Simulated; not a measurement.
BaTiO$_{3}$:
```yaml
crystal:
  lattice:
    - [2.84007, 1.63971, 2.33145]
    - [-2.84007, 1.63971, 2.33145]
    - [0.00000, -3.27943, 2.33145]
  atoms:
    - { symbol: Ba, position: [0.00127, 0.00127, 0.00127] }
    - { symbol: Ti, position: [0.51474, 0.51474, 0.51474] }
    - { symbol: O, position: [0.48823, 0.97862, 0.48823] }
    - { symbol: O, position: [0.48823, 0.48823, 0.97862] }
    - { symbol: O, position: [0.97862, 0.48823, 0.48823] }
```

Relaxed with r²SCAN. Special points in fractions of this cell's reciprocal vectors: Γ (0.000, 0.000, 0.000); T (0.500, 0.500, 0.500); H2 (0.504, 0.496, 0.500); H0 (0.500, -0.496, 0.496); L (0.500, 0.000, 0.000); S0 (0.498, -0.498, 0.000); S2 (0.502, 0.000, 0.498); F (0.500, 0.000, 0.500).

List the band energies nearest the valence-band maximum at these points for DFT-r²SCAN with PAW potentials.

In eV from the valence-band maximum; about four levels below and three above (degenerate sets whole), none deeper than 8.9 eV; points with the same levels are listed once.

```json
[
 {"k": "Γ", "below": "-1.08 -0.55 -0.42 -0.42", "above": "2.87 2.87 3.02"},
 {"k": "T", "below": "-2.30 -0.02 -0.02 0.00", "above": "4.67 4.85 4.85"},
 {"k": "L", "below": "-1.65 -1.54 -0.97 -0.85", "above": "3.01 4.15 4.27"},
 {"k": "S0", "below": "-1.62 -0.88 -0.82 -0.06", "above": "4.24 4.25 4.60"}
]
```

Space group R3m. This is a known low-temperature phase of the composition, computed here at zero pressure and temperature. The r²SCAN relaxation kept the symmetry of its start; whether a distortion lowers the energy is not shown. No spin polarisation was allowed. Spin–orbit coupling is left out wherever it is not named.

Potentials: the later of the program's two PAW sets.
